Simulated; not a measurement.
A run. Input:

Input:
```yaml
crystal:
  lattice:
    - [0.0, 3.0688960895, 3.0688960895]
    - [3.0688960895, 0.0, 3.0688960895]
    - [3.0688960895, 3.0688960895, 0.0]
  atoms:
    - { symbol: Ba, position: [0.0, 0.0, 0.0] }
    - { symbol: F, position: [0.25, 0.25, 0.25] }
    - { symbol: F, position: [0.75, 0.75, 0.75] }
kpoints:
  mp_grid: { grid: [8, 8, 8] }
basis: { xc_grid: 2 }
hamiltonian:
  xc: pbesol
  pseudopotentials: { kind: paw }
scf:
  occupations: { method: gaussian, width: 0.01 }
relax:
  f_tol: 0.002
  max_steps: 60
  cell: { stress_tol: 0.015 }
output: { eigenvalues: true }
```

Output (shortened):

```
Pseudopotential: Ba, paw, valence charge 10
Pseudopotential: F, paw, valence charge 7
Functional definition: PBEsol
Crystal: 3 atoms, lattice volume = 57.806 Å³
Basis set: ecut = 420 eV, 1139 PW (Γ), exchange–correlation on 60×60×60 points (8 copies of the dense FFT grid, shifted against one another)
Bands: 16, of which v1, the nominal top of the filled ones, is band 12 counted from 1 (11 counted from 0)
Symmetry: 48 space group operations
Space group: Fm-3m (ITA 225), of the structure as read, at distance tolerance 3.9e-5 Å
k-points: 29 of 512
SCF iter   1: F=—  HF=-7469.635601 eV  |F-HF|=—  |Δ(HF+E_count)|=         —  Δρ=1.23e-2  dr2=5.62e-2  ethr=1.77e-3  ⟨swp⟩=7.9  Hψ=3305  notcnv=0
preconditioner: auto → none
SCF iter   2: F=—  HF=-7469.624313 eV  |F-HF|=—  |Δ(HF+E_count)|=   1.13e-2  Δρ=6.97e-3  dr2=1.71e-2  ethr=2.34e-4  ⟨swp⟩=3.0  Hψ=1177  notcnv=0
SCF iter   3: F=—  HF=-7469.619409 eV  |F-HF|=—  |Δ(HF+E_count)|=   4.90e-3  Δρ=5.11e-4  dr2=9.48e-5  ethr=7.14e-5  ⟨swp⟩=2.4  Hψ=798  notcnv=0
SCF iter   4: F=—  HF=-7469.619514 eV  |F-HF|=—  |Δ(HF+E_count)|=   1.05e-4  Δρ=2.80e-4  dr2=2.43e-5  ethr=3.95e-7  ⟨swp⟩=2.0  Hψ=893  notcnv=0
SCF iter   5: F=—  HF=-7469.619510 eV  |F-HF|=—  |Δ(HF+E_count)|=   4.64e-6  Δρ=2.56e-5  dr2=1.78e-7  ethr=1.01e-7  ⟨swp⟩=2.0  Hψ=642  notcnv=0
SCF iter   6: F=-7469.619510 eV  HF=-7469.619510 eV  |F-HF|=4.59e-9  |Δ(HF+E_count)|=   3.59e-8  Δρ=5.98e-6  dr2=8.92e-9  ethr=4.17e-10  ⟨swp⟩=6.7  Hψ=2581  notcnv=0
SCF 1 converged in 6 iterations: F = -7469.619510 eV  dr2 = 8.92e-9
relax step   1: F+E_penalty+E_count = -7469.61950967 eV  Δ(F+E_penalty+E_count) = +0.000e0 eV  max|allowed force component| = 1.388e-17 eV/Å  Δτ_max = 0.0000 Å  P = -0.012 GPa  Ω = 57.806 Å³  (6 SCF iters, dr2 threshold 1.00e-7 eV, accepted)
Crystal: 3 atoms, lattice volume = 57.806 Å³
iter 1 solved again at ethr=5.63e-7 eV; its pass at ethr=3.10e-3 eV (dr2=1.35e-4 eV) is discarded
SCF iter   1: F=—  HF=-7469.619485 eV  |F-HF|=—  |Δ(HF+E_count)|=         —  Δρ=7.12e-6  dr2=1.37e-8  ethr=5.63e-7  ⟨swp⟩=2.6  Hψ=4394  notcnv=0
preconditioner: auto → none
SCF iter   2: F=—  HF=-7469.619510 eV  |F-HF|=—  |Δ(HF+E_count)|=   2.43e-5  Δρ=4.33e-6  dr2=8.50e-9  ethr=5.70e-11  ⟨swp⟩=3.1  Hψ=990  notcnv=0
SCF iter   3: F=—  HF=-7469.619510 eV  |F-HF|=—  |Δ(HF+E_count)|=   2.04e-9  Δρ=9.68e-7  dr2=2.68e-10  ethr=3.54e-11  ⟨swp⟩=2.0  Hψ=637  notcnv=0
SCF iter   4: F=—  HF=-7469.619510 eV  |F-HF|=—  |Δ(HF+E_count)|=  6.84e-10  Δρ=6.70e-7  dr2=1.65e-10  ethr=1.12e-12  ⟨swp⟩=2.0  Hψ=784  notcnv=0
SCF iter   5: F=—  HF=-7469.619510 eV  |F-HF|=—  |Δ(HF+E_count)|=  4.55e-12  Δρ=2.66e-7  dr2=2.24e-11  ethr=1.00e-12  ⟨swp⟩=2.0  Hψ=595  notcnv=0
SCF iter   6: F=-7469.619510 eV  HF=-7469.619510 eV  |F-HF|=9.09e-13  |Δ(HF+E_count)|=  1.00e-11  Δρ=6.06e-8  dr2=8.75e-13  ethr=1.00e-12  ⟨swp⟩=4.6  Hψ=2115  notcnv=0
SCF 2 converged in 6 iterations: F = -7469.619510 eV  dr2 = 8.75e-13
relax step   2: F+E_penalty+E_count = -7469.61950967 eV  Δ(F+E_penalty+E_count) = -5.120e-9 eV  max|allowed force component| = 9.252e-18 eV/Å  Δτ_max = 0.0000 Å  P = -0.012 GPa  Ω = 57.806 Å³  stress off target by 1.22e-2 GPa  SCF on the basis re-selected at …
basis re-selected at this cell: Δ(F+E_penalty+E_count) = -5.120e-9 eV, ΔP = +0.000 GPa vs the last step
the relaxation is at rest under the 48 symmetry operations that the run kept from its start: a minimum is not shown …
SCF converged after 6 iterations
Free energy (F): -7469.619510 eV
Harris-Foulkes:  -7469.619510 eV  (|F-HF|=9.09e-13)
Internal energy: -7469.619510 eV  (E = F + TS)
E sigma→0 (E₀):  -7469.619510 eV
Fermi energy:    6.709883 eV
--- Per-component energies (eV) ---
  E_band       = -97.002933
  E_kinetic    = 582.971686
  E_local      = -1526.297355  (includes V_loc(G=0)·N_el)
  E_nonlocal   = 205.706409
  E_hartree    = 574.922374
  E_xc         = -326.101134
  E_vxc        = -340.931192  (∫ρ·V_xc dr)
  E_paw        = -5527.513439  (= ΣΔE_a)
  E_vpaw       = -168.301250  (= ΣTr[D̂ρ^β])
  E_aug_tail   = 0.004057  (compensation charges beyond the density's cutoff)
  E_ewald      = -1453.548426
  E_core_change = 0.236318  (= ΣΔE_core)
  E_smearing   =  0.000000  (= −TS)
  E_closure    = 0.000000  (closes the sum)
  Σ components = -7469.619510   (vs F -7469.619510, Δ=0.00e0)
  [band-id]    e_kinetic+e_local+e_nonlocal+2·e_hartree+e_vxc+e_vpaw+e_augmentation_tail = -97.002897   (vs E_band -97.002933, Δ=3.67e-5)
--- Forces (eV/Å), atoms counted from 1 ---
  atom   1  Ba     0.00000000     0.00000000     0.00000000
  atom   2  F      0.00000000     0.00000000     0.00000000
  atom   3  F      0.00000000     0.00000000     0.00000000
  max |Σ_I F_I| component: 2.78e-17 eV/Å
--- Stress (GPa, compression-positive) ---
       -0.012218       0.000000       0.000000
        0.000000      -0.012218       0.000000
        0.000000       0.000000      -0.012218
  P = ⅓ Tr σ = -0.0122 GPa (-0.122 kbar)
--- Band table (eV; the first three rows and the last of 29) ---
  k-point 0: bands = ["-19.5943", "-15.5650", "-15.4578", "-4.3743", "-4.3743", "-4.3743", "1.6886", "1.6886", "1.6886", "3.1758", "3.1758", "3.1758", "10.1233", "12.6050", "12.6050", "14.9375"]
  k-point 1: bands = ["-19.5588", "-15.5814", "-15.5033", "-4.4083", "-4.4033", "-4.4033", "1.7592", "1.7592", "1.8661", "3.0645", "3.1573", "3.1573", "10.4870", "12.5897", "12.5897", "14.7204"]
  k-point 2: bands = ["-19.4693", "-15.6552", "-15.5830", "-4.4806", "-4.4713", "-4.4713", "1.9210", "1.9210", "2.2955", "2.8387", "3.1226", "3.1226", "11.3099", "12.5786", "12.5786", "14.2276"]
  k-point 28: bands = ["-19.2369", "-15.8100", "-15.8100", "-4.8565", "-4.5079", "-4.5079", "1.9915", "2.6934", "2.9287", "2.9287", "2.9453", "3.0370", "10.8514", "13.2406", "13.3390", "13.3390"]
--- Relaxed structure (1 steps of the walk, 1 accepted, 1 SCFs on fresh bases) ---
  F+E_penalty+E_count = -7469.61950967 eV   max|allowed force component| = 9.252e-18 eV/Å   (the final SCF, on the basis selected at the relaxed cell)
  cell:  # Å, volume = 57.8065 Å³
    - [0.0, 3.0688960895, 3.0688960895]
    - [3.0688960895, 0.0, 3.0688960895]
    - [3.0688960895, 3.0688960895, 0.0]
  atoms:
    - { symbol: Ba, position: [0.0, 0.0, 0.0] }
    - { symbol: F, position: [0.25, 0.25, 0.25] }
    - { symbol: F, position: [0.7499999999999999, 0.7499999999999999, 0.7499999999999999] }
```

Cost: about 2.8 core-seconds (a rough figure) on shared cores.

The cell was relaxed with PBEsol under the symmetry of its start. Spin–orbit coupling is left out wherever it is not named.

Potentials: the later of the program's two PAW sets.

The program is a plane-wave DFT code.
